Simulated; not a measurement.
H₄BrN:
```yaml
crystal:
  lattice:
    - [5.53356, 0.00000, 0.00000]
    - [0.00000, 5.53356, 0.00000]
    - [0.00000, 0.00000, 3.94849]
  atoms:
    - { symbol: H, position: [0.00000, 0.84471, 0.84677] }
    - { symbol: H, position: [0.65529, 0.50000, 0.84677] }
    - { symbol: H, position: [0.00000, 0.15529, 0.84677] }
    - { symbol: H, position: [0.34471, 0.50000, 0.84677] }
    - { symbol: H, position: [0.50000, 0.65529, 0.15323] }
    - { symbol: H, position: [0.15529, 0.00000, 0.15323] }
    - { symbol: H, position: [0.50000, 0.34471, 0.15323] }
    - { symbol: H, position: [0.84471, 0.00000, 0.15323] }
    - { symbol: Br, position: [0.00000, 0.50000, 0.53086] }
    - { symbol: Br, position: [0.50000, 0.00000, 0.46914] }
    - { symbol: N, position: [0.00000, 0.00000, 0.00000] }
    - { symbol: N, position: [0.50000, 0.50000, 0.00000] }
```

x, y and z are the axes in which the lattice vectors are written.

### Question
Give the high-frequency dielectric tensor and the Born effective charge tensors of the independent atoms from DFPT, plane-wave PAW LDA.

### Answer

ε∞:
```
3.31  0.00  0.00
0.00  3.31  0.00
0.00  0.00  3.19
```
Z* of atom 1 (H), rows: field, columns: displacement, in e:
```
0.25  0.00  0.00
0.00  0.98  0.50
0.00  0.41  0.54
```
Z* of atom 9 (Br), rows: field, columns: displacement, in e:
```
-1.26   0.00   0.00
 0.00  -1.26   0.00
 0.00   0.00  -1.12
```
Z* of atom 11 (N), rows: field, columns: displacement, in e:
```
-1.20   0.00   0.00
 0.00  -1.20   0.00
 0.00   0.00  -1.05
```

Space group P4/nmm. The workflow started from a Materials Project entry (that database holds measured and hypothetical structures alike); the Crystallography Open Database files this formula in space group No. 129, but the cells were not matched. Its standing as an ambient phase is unchecked. The LDA relaxation kept the symmetry of its start; phonons on a q-mesh show no instability. An ionic crystal of NH₄⁺ and Br⁻ (ammonium bromide), computed without a dispersion correction. Spin–orbit coupling is left out wherever it is not named.

Potentials: the later of the program's two PAW sets.
